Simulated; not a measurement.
A run. Input:

Input:
```yaml
crystal:
  lattice:
    - [-1.7314703867, 1.7314703867, 5.8691735517]
    - [1.7314703867, -1.7314703867, 5.8691735517]
    - [1.7314703867, 1.7314703867, -5.8691735517]
  atoms:
    - { symbol: Ta, position: [0.0001726487, 0.5001726487, 0.5] }
    - { symbol: Ta, position: [0.2501726487, 0.2501726487, 0.0] }
    - { symbol: As, position: [0.5824273513, 0.0824273513, 0.5] }
    - { symbol: As, position: [0.8324273513, 0.8324273513, 0.0] }
kpoints:
  mp_grid: { grid: [17, 17, 17] }
basis: { xc_grid: 2 }
hamiltonian:
  xc: pbe
  pseudopotentials: { paw: { folder: ./paw }, kind: paw }
scf:
  occupations: { method: gaussian, width: 0.05 }
relax:
  f_tol: 0.01
  max_steps: 60
  cell: { stress_tol: 0.015 }
output: { eigenvalues: true }
```

Output (shortened):

```
basis.fft_grid_basis auto: the FFT boxes are laid along the combinations [[1, 0, 1], [0, 1, 1], [0, 0, 1]] of the cell's own vectors, 3.463, 3.463 and 6.359 Å …
Pseudopotential: Ta, paw, valence charge 13
Pseudopotential: As, paw, valence charge 15
Functional definition: PBE
Crystal: 4 atoms, lattice volume = 70.383 Å³
Basis set: ecut = 420 eV, 1395 PW (Γ), FFT grids on a1+a3, a2+a3, a3, exchange–correlation on 48×48×90 points (8 copies of the dense FFT grid, shifted against one another)
Bands: 34, of which v1, the nominal top of the filled ones, is band 28 counted from 1 (27 counted from 0)
Symmetry: 8 space group operations
Space group: I41md (ITA 109), of the structure as read, at distance tolerance 4.1e-5 Å
k-points: 405 of 4913 (time reversal used)
SCF iter   1: F=—  HF=-29581.366341 eV  |F-HF|=—  |Δ(HF+E_count)|=         —  Δρ=4.27e-2  dr2=1.44e0  ethr=3.10e-3  ⟨swp⟩=5.6  Hψ=48660  notcnv=0
preconditioner: auto → Kerker (q_TF=auto, 2.626 Å⁻¹)
SCF iter   2: F=—  HF=-29581.089589 eV  |F-HF|=—  |Δ(HF+E_count)|=   2.77e-1  Δρ=2.56e-2  dr2=4.98e-1  ethr=2.57e-3  ⟨swp⟩=2.0  Hψ=18826  notcnv=0  defer=587
SCF iter   3: F=—  HF=-29580.953136 eV  |F-HF|=—  |Δ(HF+E_count)|=   1.36e-1  Δρ=5.15e-3  dr2=2.11e-2  ethr=8.90e-4  ⟨swp⟩=2.1  Hψ=25588  notcnv=0  defer=587
SCF iter   4: F=—  HF=-29580.935934 eV  |F-HF|=—  |Δ(HF+E_count)|=   1.72e-2  Δρ=2.02e-3  dr2=3.39e-3  ethr=3.76e-5  ⟨swp⟩=2.0  Hψ=25560  notcnv=0  defer=587
SCF iter   5: F=—  HF=-29580.936022 eV  |F-HF|=—  |Δ(HF+E_count)|=   8.79e-5  Δρ=5.76e-4  dr2=2.75e-4  ethr=6.06e-6  ⟨swp⟩=2.9  Hψ=25392  notcnv=0  defer=586
SCF iter   6: F=—  HF=-29580.935974 eV  |F-HF|=—  |Δ(HF+E_count)|=   4.75e-5  Δρ=1.13e-4  dr2=1.11e-5  ethr=4.91e-7  ⟨swp⟩=2.0  Hψ=23715  notcnv=0  defer=586
SCF iter   7: F=—  HF=-29580.935963 eV  |F-HF|=—  |Δ(HF+E_count)|=   1.17e-5  Δρ=3.53e-5  dr2=7.40e-7  ethr=1.98e-8  ⟨swp⟩=2.0  Hψ=24306  notcnv=0  defer=585
SCF iter   8: F=-29580.935963 eV  HF=-29580.935963 eV  |F-HF|=1.33e-8  |Δ(HF+E_count)|=   2.05e-8  Δρ=5.61e-6  dr2=2.72e-8  ethr=1.79e-10  ⟨swp⟩=9.2  Hψ=62146  notcnv=0
SCF 1 converged in 8 iterations: F = -29580.935963 eV  dr2 = 2.72e-8
relax step   1: F+E_penalty+E_count = -29580.93596261 eV  Δ(F+E_penalty+E_count) = +0.000e0 eV  max|allowed force component| = 2.196e-3 eV/Å  Δτ_max = 0.0000 Å  P = -0.024 GPa  Ω = 70.383 Å³  (8 SCF iters, dr2 threshold 1.00e-7 eV, accepted)
Crystal: 4 atoms, lattice volume = 70.359 Å³
iter 1 solved again at ethr=2.74e-9 eV; its pass at ethr=3.10e-3 eV (dr2=1.53e-6 eV) is discarded
SCF iter   1: F=—  HF=-29580.935982 eV  |F-HF|=—  |Δ(HF+E_count)|=         —  Δρ=3.90e-5  dr2=1.80e-6  ethr=2.74e-9  ⟨swp⟩=2.3  Hψ=63033  notcnv=0
preconditioner: auto → Kerker (q_TF=auto, 2.626 Å⁻¹)
SCF iter   2: F=—  HF=-29580.935968 eV  |F-HF|=—  |Δ(HF+E_count)|=   1.44e-5  Δρ=2.33e-5  dr2=6.70e-7  ethr=2.74e-9  ⟨swp⟩=1.7  Hψ=14227  notcnv=0
SCF iter   3: F=—  HF=-29580.935967 eV  |F-HF|=—  |Δ(HF+E_count)|=   2.00e-7  Δρ=4.74e-6  dr2=2.70e-8  ethr=1.20e-9  ⟨swp⟩=2.5  Hψ=21244  notcnv=0
SCF iter   4: F=—  HF=-29580.935967 eV  |F-HF|=—  |Δ(HF+E_count)|=   1.40e-8  Δρ=2.71e-6  dr2=5.60e-9  ethr=4.82e-11  ⟨swp⟩=2.0  Hψ=24303  notcnv=0
iter 5 did not close the SCF: its close was put off for the readings that it lacked (scf_convergence_deferred on its scf_iter line)
SCF iter   5: F=-29580.935967 eV  HF=-29580.935967 eV  |F-HF|=1.09e-10  |Δ(HF+E_count)|=  4.51e-10  Δρ=6.88e-7  dr2=3.76e-10  ethr=1.00e-11  ⟨swp⟩=2.0  Hψ=17790  notcnv=0
SCF iter   6: F=-29580.935967 eV  HF=-29580.935967 eV  |F-HF|=3.64e-12  |Δ(HF+E_count)|=  7.28e-12  Δρ=1.94e-7  dr2=2.41e-11  ethr=1.00e-12  ⟨swp⟩=1.8  Hψ=41688  notcnv=0
SCF 2 converged in 6 iterations: F = -29580.935967 eV  dr2 = 2.41e-11
relax step   2: F+E_penalty+E_count = -29580.93596747 eV  Δ(F+E_penalty+E_count) = -4.858e-6 eV  max|allowed force component| = 1.066e-3 eV/Å  Δτ_max = 0.0001 Å  P = +0.032 GPa  Ω = 70.359 Å³  energy of the carried Pulay correction = +5.097e-6 eV  (6 SCF …
Crystal: 4 atoms, lattice volume = 70.372 Å³
iter 1 solved again at ethr=7.30e-10 eV; its pass at ethr=3.10e-3 eV (dr2=4.09e-7 eV) is discarded
SCF iter   1: F=—  HF=-29580.935981 eV  |F-HF|=—  |Δ(HF+E_count)|=         —  Δρ=2.00e-5  dr2=4.76e-7  ethr=7.30e-10  ⟨swp⟩=2.3  Hψ=63054  notcnv=0
preconditioner: auto → Kerker (q_TF=auto, 2.626 Å⁻¹)
SCF iter   2: F=—  HF=-29580.935966 eV  |F-HF|=—  |Δ(HF+E_count)|=   1.41e-5  Δρ=1.19e-5  dr2=1.78e-7  ethr=7.30e-10  ⟨swp⟩=1.6  Hψ=14129  notcnv=0
SCF iter   3: F=—  HF=-29580.935966 eV  |F-HF|=—  |Δ(HF+E_count)|=   5.99e-8  Δρ=2.05e-6  dr2=4.34e-9  ethr=3.18e-10  ⟨swp⟩=2.0  Hψ=17759  notcnv=0
SCF iter   4: F=—  HF=-29580.935966 eV  |F-HF|=—  |Δ(HF+E_count)|=   1.11e-9  Δρ=9.88e-7  dr2=7.28e-10  ethr=7.75e-12  ⟨swp⟩=2.0  Hψ=24303  notcnv=0
SCF iter   5: F=—  HF=-29580.935966 eV  |F-HF|=—  |Δ(HF+E_count)|=  4.91e-10  Δρ=3.69e-7  dr2=9.22e-11  ethr=1.30e-12  ⟨swp⟩=2.0  Hψ=24274  notcnv=0
SCF iter   6: F=—  HF=-29580.935966 eV  |F-HF|=—  |Δ(HF+E_count)|=  1.09e-11  Δρ=1.07e-7  dr2=8.95e-12  ethr=1.00e-12  ⟨swp⟩=1.0  Hψ=13770  notcnv=0
SCF iter   7: F=-29580.935966 eV  HF=-29580.935966 eV  |F-HF|=7.28e-12  |Δ(HF+E_count)|=  3.64e-12  Δρ=2.13e-8  dr2=3.28e-13  ethr=1.00e-12  ⟨swp⟩=5.0  Hψ=53319  notcnv=0
SCF 3 converged in 7 iterations: F = -29580.935966 eV  dr2 = 3.28e-13
relax step   3: F+E_penalty+E_count = -29580.93596643 eV  Δ(F+E_penalty+E_count) = -3.825e-6 eV  max|allowed force component| = 1.461e-4 eV/Å  Δτ_max = 0.0000 Å  P = +0.001 GPa  Ω = 70.372 Å³  energy of the carried Pulay correction = +2.293e-6 eV  (7 SCF iters, accepted)
Crystal: 4 atoms, lattice volume = 70.372 Å³
iter 1 solved again at ethr=3.53e-8 eV; its pass at ethr=3.10e-3 eV (dr2=1.97e-5 eV) is discarded
SCF iter   1: F=—  HF=-29580.935977 eV  |F-HF|=—  |Δ(HF+E_count)|=         —  Δρ=3.69e-7  dr2=5.69e-11  ethr=3.53e-8  ⟨swp⟩=3.2  Hψ=89194  notcnv=0
preconditioner: auto → Kerker (q_TF=auto, 2.626 Å⁻¹)
SCF iter   2: F=—  HF=-29580.935964 eV  |F-HF|=—  |Δ(HF+E_count)|=   1.25e-5  Δρ=1.81e-7  dr2=7.60e-12  ethr=1.00e-12  ⟨swp⟩=3.7  Hψ=36595  notcnv=0
SCF iter   3: F=—  HF=-29580.935964 eV  |F-HF|=—  |Δ(HF+E_count)|=    0.00e0  Δρ=1.19e-7  dr2=3.63e-12  ethr=1.00e-12  ⟨swp⟩=1.0  Hψ=13770  notcnv=0
iter 4 did not close the SCF: its close was put off for the readings that it lacked (scf_convergence_deferred on its scf_iter line)
SCF iter   4: F=-29580.935964 eV  HF=-29580.935964 eV  |F-HF|=7.28e-12  |Δ(HF+E_count)|=    0.00e0  Δρ=2.64e-8  dr2=4.23e-13  ethr=1.00e-12  ⟨swp⟩=1.0  Hψ=13770  notcnv=0
iter 5 did not close the SCF: its close was put off for the readings that it lacked (scf_convergence_deferred on its scf_iter line)
SCF iter   5: F=-29580.935964 eV  HF=-29580.935964 eV  |F-HF|=0.00e0  |Δ(HF+E_count)|=    0.00e0  Δρ=1.38e-8  dr2=1.44e-13  ethr=1.00e-12  ⟨swp⟩=1.0  Hψ=13770  notcnv=0
iter 6 did not close the SCF: its close was put off for the readings that it lacked (scf_convergence_deferred on its scf_iter line)
SCF iter   6: F=-29580.935964 eV  HF=-29580.935964 eV  |F-HF|=0.00e0  |Δ(HF+E_count)|=  7.28e-12  Δρ=6.87e-9  dr2=3.51e-14  ethr=1.00e-12  ⟨swp⟩=1.0  Hψ=13770  notcnv=0
iter 7 did not close the SCF: its close was put off for the readings that it lacked (scf_convergence_deferred on its scf_iter line)
SCF iter   7: F=-29580.935964 eV  HF=-29580.935964 eV  |F-HF|=7.28e-12  |Δ(HF+E_count)|=    0.00e0  Δρ=2.26e-9  dr2=2.97e-15  ethr=1.00e-12  ⟨swp⟩=1.0  Hψ=13770  notcnv=0
SCF iter   8: F=-29580.935964 eV  HF=-29580.935964 eV  |F-HF|=0.00e0  |Δ(HF+E_count)|=    0.00e0  Δρ=9.67e-10  dr2=6.15e-16  ethr=1.00e-12  ⟨swp⟩=2.0  Hψ=39399  notcnv=0
SCF 4 converged in 8 iterations: F = -29580.935964 eV  dr2 = 6.15e-16
relax step   4: F+E_penalty+E_count = -29580.93596418 eV  Δ(F+E_penalty+E_count) = +2.256e-6 eV  max|allowed force component| = 1.461e-4 eV/Å  Δτ_max = 0.0000 Å  P = +0.001 GPa  Ω = 70.372 Å³  stress off target by 1.47e-3 GPa  SCF on the basis re-selected at …
basis re-selected at this cell: Δ(F+E_penalty+E_count) = +2.256e-6 eV, ΔP =  0.000 GPa vs the last step
the relaxation is at rest under the 8 symmetry operations that the run kept from its start: a minimum is not shown …
SCF converged after 8 iterations
Stability not checked: this state was not tested for a lower state beside it, because too few of the mixer's solves of this state at the end of the SCF gave a …
Free energy (F): -29580.935964 eV
Harris-Foulkes:  -29580.935964 eV  (|F-HF|=0.00e0)
Internal energy: -29580.935529 eV  (E = F + TS)
E sigma→0 (E₀):  -29580.935747 eV
Entropy (-TS):   -0.000435 eV (-0.109 meV/atom)
Fermi energy:    16.449135 eV
--- Per-component energies (eV) ---
  E_band       = -586.637057
  E_kinetic    = 984.479313
  E_local      = -4602.327192  (includes V_loc(G=0)·N_el)
  E_nonlocal   = -807.914165
  E_hartree    = 2444.845201
  E_xc         = -785.433017
  E_vxc        = -617.974265  (∫ρ·V_xc dr)
  E_paw        = -20637.403504  (= ΣΔE_a)
  E_vpaw       = -432.591351  (= ΣTr[D̂ρ^β])
  E_aug_tail   = 0.000202  (compensation charges beyond the density's cutoff)
  E_ewald      = -6177.182368
  E_smearing   = -0.000435  (= −TS)
  E_closure    = 0.000000  (closes the sum)
  Σ components = -29580.935964   (vs F -29580.935964, Δ=0.00e0)
  [band-id]    e_kinetic+e_local+e_nonlocal+2·e_hartree+e_vxc+e_vpaw+e_augmentation_tail = -586.637056   (vs E_band -586.637057, Δ=1.10e-6)
--- Forces (eV/Å), atoms counted from 1 ---
  atom   1  Ta     0.00000000     0.00000000    -0.00014608
  atom   2  Ta     0.00000000     0.00000000    -0.00014608
  atom   3  As     0.00000000     0.00000000     0.00014609
  atom   4  As     0.00000000     0.00000000     0.00014609
  max |Σ_I F_I| component: 1.79e-8 eV/Å
--- Stress (GPa, compression-positive) ---
        0.001473       0.000000       0.000000
        0.000000       0.001473       0.000000
        0.000000       0.000000      -0.000049
  P = ⅓ Tr σ = 0.0010 GPa (0.010 kbar)
--- Band table (eV; the first three rows and the last of 405) ---
  k-point 0: bands = ["-51.9302", "-51.9205", "-19.3269", "-19.3269", "-19.2972", "-19.2936", "-19.2817", "-19.2809", "-19.2809", "-19.2801", "-19.2780", "-19.2697", "-18.4908", "-18.4349", "-18.4349", "-18.3129", "-18.3129", "-18.2519", "2.5037", "4.9808", …
  k-point 1: bands = ["-51.9299", "-51.9203", "-19.3283", "-19.3278", "-19.2966", "-19.2924", "-19.2866", "-19.2834", "-19.2805", "-19.2781", "-19.2753", "-19.2697", "-18.4880", "-18.4395", "-18.4382", "-18.3182", "-18.3150", "-18.2516", "2.5948", "5.0166", …
  k-point 2: bands = ["-51.9288", "-51.9198", "-19.3322", "-19.3284", "-19.2970", "-19.2915", "-19.2908", "-19.2879", "-19.2793", "-19.2775", "-19.2718", "-19.2694", "-18.4809", "-18.4511", "-18.4478", "-18.3325", "-18.3212", "-18.2510", "2.8588", "5.1106", …
  k-point 404: bands = ["-51.9253", "-51.9252", "-19.3334", "-19.3333", "-19.2923", "-19.2917", "-19.2833", "-19.2814", "-19.2779", "-19.2769", "-19.2727", "-19.2723", "-18.4552", "-18.4466", "-18.3715", "-18.3709", "-18.3053", "-18.2996", "3.5271", "3.5349", …
--- Relaxed structure (3 steps of the walk, 2 accepted, 1 SCFs on fresh bases) ---
  F+E_penalty+E_count = -29580.93596418 eV   max|allowed force component| = 1.461e-4 eV/Å   (the final SCF, on the basis selected at the relaxed cell)
  cell:  # Å, volume = 70.3722 Å³
    - [-1.7314605343018672, 1.7314605343018672, 5.868345572501156]
    - [1.7314605343018672, -1.7314605343018672, 5.868345572501156]
    - [1.7314605343018672, 1.7314605343018672, -5.868345572501156]
  atoms:
    - { symbol: Ta, position: [0.00016867498998910873, 0.5001686749899891, 0.5] }
    - { symbol: Ta, position: [0.2501686749899891, 0.2501686749899891, 0.0] }
    - { symbol: As, position: [0.5824313250100109, 0.08243132501001096, 0.5] }
    - { symbol: As, position: [0.832431325010011, 0.832431325010011, 0.0] }
```

Cost: roughly 3 core-minutes on shared cores.

Space group I4_1md. The cell was relaxed with PBE under the symmetry of its start. The run is not spin-polarised. Scalar-relativistic: spin–orbit coupling is off unless named, which matters more the heavier the elements.

Potentials: the earlier of the program's two PAW sets.

The program is a plane-wave DFT code.
